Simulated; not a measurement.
Energy against volume for hypothetical BAs (rock salt)

hypothetical BAs (rock salt)

```cif
data_As4B4
_chemical_formula_sum 'As4 B4'
_space_group_name_H-M_alt 'Fm-3m'
_space_group_IT_number 225
_space_group_name_Hall '-F 4 2 3'
_cell_length_a 4.61364
_cell_length_b 4.61364
_cell_length_c 4.61364
_cell_angle_alpha 90.000
_cell_angle_beta 90.000
_cell_angle_gamma 90.000
loop_
_atom_site_label
_atom_site_type_symbol
_atom_site_symmetry_multiplicity
_atom_site_Wyckoff_symbol
_atom_site_fract_x
_atom_site_fract_y
_atom_site_fract_z
_atom_site_occupancy
As1 As 4 a 0.00000 0.00000 0.00000 1
B1 B 4 b 0.50000 0.50000 0.50000 1
```
(The calculation used a cell of 2 atoms; values per cell refer to that cell.)

E(V) scan at fixed shape, V₀ the volume above. Symmetry pins the atoms to their sites.

Level of theory: PBE (plane waves to 420 eV, PAW, scalar-relativistic). k mesh 17×17×17 (Γ-centred), Fermi-Dirac smearing 0.05 eV. Energies are smeared free energies. Stress and pressure are positive under compression. BAs was placed on the rocksalt prototype; in this space group it isn't among the measured cells at hand, so it is a hypothetical phase, unless it forms under other conditions; the measured ambient cells at hand have space group No. 216. BAs was relaxed with its symmetry unable to fall. ΔE is measured from the relaxed starting cell.

| a (Å) | ΔE (eV/atom) | P (GPa) |
|---|---|---|
| 4.5195 | 0.020 | 9.1 |
| 4.5354 | 0.014 | 7.4 |
| 4.5513 | 0.009 | 5.8 |
| 4.5670 | 0.005 | 4.2 |
| 4.5827 | 0.002 | 2.7 |
| 4.5982 | 0.001 | 1.3 |
| 4.6136 | 0.000 | 0.0 |
| 4.6290 | 0.000 | -1.3 |
| 4.6442 | 0.002 | -2.5 |
| 4.6593 | 0.004 | -3.6 |
| 4.6744 | 0.007 | -4.7 |
| 4.6893 | 0.011 | -5.7 |
| 4.7041 | 0.016 | -6.6 |

Derived quantities:

```
Quantity                                                  Result
-------------------------------------------------  -------------
Pressure at the smallest volume                          9.1 GPa
Energy cost of the largest compression               20 meV/atom
Energy cost of the largest expansion                 16 meV/atom
Bulk modulus B₀ (third-order Birch-Murnaghan fit)        129 GPa
Pressure derivative B₀′ (fit)                                4.3
Equilibrium volume of the fit                      12.28 Å³/atom
Pressure for 5 % compression (fit)                       7.4 GPa
```

(A scan under strain: stresses follow from slopes of the energy per volume, elastic moduli from its curvatures.)
